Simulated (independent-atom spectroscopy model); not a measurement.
Calculated: specular X-ray reflectivity by Parratt recursion with Névot-Croce roughness and Henke factors; no beam divergence or background; θ is the grazing angle of incidence, not 2θ. Photon energy 17479.3 eV (λ = 0.7093 Å).

**Question.** A film of Ir lies on SiO₂ (density 2.2 g/cm³, roughness 0.3 nm). What thickness, density and surface roughness give this curve?

```tsv
θ (°)	log₁₀ R
0.08	-0.03
0.11	-0.04
0.14	-0.05
0.17	-0.07
0.2	-0.10
0.23	-0.13
0.26	-0.21
0.29	-0.49
0.32	-1.21
0.35	-0.99
0.38	-1.43
0.41	-2.30
0.44	-1.64
0.47	-1.68
0.5	-2.33
0.53	-2.98
0.56	-2.20
0.59	-2.18
0.62	-2.66
0.65	-4.36
0.68	-2.83
0.71	-2.61
0.74	-2.85
0.77	-3.85
0.8	-3.74
0.83	-3.10
0.86	-3.10
0.89	-3.55
0.92	-5.51
0.95	-3.78
0.98	-3.47
1.01	-3.61
1.04	-4.26
1.07	-4.89
1.1	-4.02
1.13	-3.87
1.16	-4.12
1.19	-4.89
1.22	-4.82
1.25	-4.32
1.28	-4.29
1.31	-4.62
1.34	-5.29
1.37	-4.96
1.4	-4.66
1.43	-4.72
1.46	-5.09
1.49	-5.51
1.52	-5.20
1.55	-5.03
```

**Answer.** The curve was made with thickness 13.9 nm, density 22.36 g/cm³ and roughness 0.46 nm. In a fit the fringe spacing fixes the thickness, the fringe contrast, and the critical angle where the film's is the higher one, the density, and the decay at high angle the roughness. Three successive clear minima on this grid, from 1.19° to 1.49°, give λ/(2Δsin θ) ≈ 14 nm without a refraction correction.
